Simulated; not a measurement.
MoS2 (space group P-6m2)

```yaml
crystal:
  lattice:
    - [3.12150, 0.00000, 0.00000]
    - [-1.56075, 2.70330, 0.00000]
    - [0.00000, 0.00000, 27.64768]
  atoms:
    - { symbol: Mo, position: [0.33333, 0.66667, 0.00000] }
    - { symbol: Mo, position: [0.66667, 0.33333, 0.78171] }
    - { symbol: Mo, position: [0.66667, 0.33333, 0.21829] }
    - { symbol: S, position: [0.66667, 0.33333, 0.05622] }
    - { symbol: S, position: [0.66667, 0.33333, 0.94378] }
    - { symbol: S, position: [0.33333, 0.66667, 0.83795] }
    - { symbol: S, position: [0.33333, 0.66667, 0.16205] }
    - { symbol: S, position: [0.33333, 0.66667, 0.27442] }
    - { symbol: S, position: [0.33333, 0.66667, 0.72558] }
```

The slice is a (0001) plane (indices of the conventional cell) through the point (0.667, 0.333, 0.218) (fractional), spanned by u = [110] and v = [1 -1 0] in vectors of this cell: u (3.12 Å) and v (5.41 Å, at 90° to u). It covers one period; positions are fractions (u, v).

All values below come from LDA (plane waves to 420 eV, PAW, scalar-relativistic). k mesh 12×12×2. These are valence fields of a PAW run, semicore shells included where kept as valence: close to a nucleus they are smooth pseudo fields. MoS2 is run without spin polarisation. MoS2 was relaxed with its symmetry unable to fall. This structure of MoS2 comes from the Materials Project and wasn't matched to a measured cell, so whether it has been observed is unchecked; the measured ambient cells at hand have space group No. 194.

Question: Predict the map of the valence electron density on the slice.

Answer: 
```tsv
v \ u	0.00	0.17	0.33	0.50	0.67	0.83
0.90	0.7	0.3	-0.5	-0.7	-0.5	0.3
0.80	-0.3	-0.5	-0.7	-0.7	-0.7	-0.5
0.70	-0.6	-0.6	-0.5	-0.3	-0.5	-0.6
0.60	-0.6	-0.4	0.3	0.7	0.3	-0.4
0.50	-0.6	-0.3	0.7	0.8	0.7	-0.3
0.40	-0.7	-0.5	0.3	0.7	0.3	-0.5
0.30	-0.7	-0.7	-0.5	-0.3	-0.5	-0.7
0.20	-0.3	-0.5	-0.6	-0.6	-0.6	-0.5
0.10	0.7	0.3	-0.4	-0.6	-0.4	0.3
0.00	0.8	0.7	-0.3	-0.6	-0.3	0.7
```

Values: log₁₀ of the valence density in e/Å³. The scale is logarithmic, as a density can span decades between atoms and voids.
